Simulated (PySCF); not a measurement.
# Cl3Ge (SMILES [Cl][Ge]([Cl])[Cl], multiplicity 2): values from several kinds of calculation

```csv
quantity,value,level,conditions
dipole moment,1.42 D,"M06-2X/def2-TZVPD, PySCF",[1]
dipole moment,1.13 D,"PBE/def2-TZVPD, PySCF",[1]
dipole moment,1.27 D,"PBE0/def2-TZVPD, PySCF",[1]
mean static polarisability,75.8 bohr³,"M06-2X/def2-TZVPD, PySCF",[1]
mean static polarisability,80.8 bohr³,"PBE/def2-TZVPD, PySCF",[1]
mean static polarisability,77.3 bohr³,"PBE0/def2-TZVPD, PySCF",[1]
```

[1] gas phase, geometry B3LYP-D3(BJ)/def2-SVP.

Read each number with its level of theory.
